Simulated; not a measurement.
A starting guess for TiSi$_{2}$:

```
CELL_PARAMETERS angstrom
      0.00000     4.13355     4.27525
      2.40000     0.00000     4.27525
      2.40000     4.13355     0.00000
ATOMIC_POSITIONS crystal
  Si 0.66350 0.33650 0.66350
  Si 0.33650 0.66350 0.33650
  Si 0.58650 0.91350 0.58650
  Si 0.91350 0.58650 0.91350
  Ti 0.00000 0.00000 0.00000
  Ti 0.25000 0.25000 0.25000
```

Task: What pressure does PBEsol in a plane-wave PAW code find here?

Result: -3.6 GPa.

Task: Cell and atoms are relaxed under the start's symmetry. What changes?

Result: The volume shrinks by 2.5 % and the energy changes by -4 meV/atom; space group Fddd. Structure at the end of this first relaxation, on a coarse k-mesh:
```
CELL_PARAMETERS angstrom
      0.00000     4.07996     4.25521
      2.38109     0.00000     4.25521
      2.38109     4.07996     0.00000
ATOMIC_POSITIONS crystal
  Si 0.66361 0.33639 0.66361
  Si 0.33639 0.66361 0.33639
  Si 0.58639 0.91361 0.58639
  Si 0.91361 0.58639 0.91361
  Ti 0.00000 0.00000 0.00000
  Ti 0.25000 0.25000 0.25000
```

Symmetry was held in the PBEsol relaxation. The run is not spin-polarised.

Potentials: the later of the program's two PAW sets.
